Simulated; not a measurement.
HfTe$_{2}$ (CdI2 type, P-3m1), the unnamed program at the PBE level (PAW), all energies at zero smearing, with the estimated change up to a 700 eV cutoff added, with one set of potentials and settings (totals compare only within such a set). Cell of 3 atoms (1 Hf, 2 Te): -29684.796 eV.

```csv
element,reference phase,E (eV/atom)
Hf,"P6_3/mmc, 2 atoms in the cell",-15722.2087
Te,"P3_221, 3 atoms in the cell",-6980.0553
```

Formation energy per atom, worked out: (-29684.796 − 1×(-15722.2087) − 2×(-6980.0553))/3 = -0.826 eV/atom (-80 kJ per mol of atoms), at 0 K, without zero-point energy or fitted corrections.

The workflow started from a Materials Project entry (that database holds measured and hypothetical structures alike); the Crystallography Open Database copy checked does not list it. Its standing as an ambient phase is unchecked. The PBE relaxation kept the symmetry of its start; whether a distortion lowers the energy is not shown. No spin polarisation was allowed. A crystal of weakly bound layers computed without a dispersion correction: the cell and the soft elastic constants depend strongly on that. The references are the lowest solids computed at this level, not always the standard phases. Scalar-relativistic: spin–orbit coupling is off unless named, which matters more the heavier the elements.

Potentials: the earlier of the program's two PAW sets.
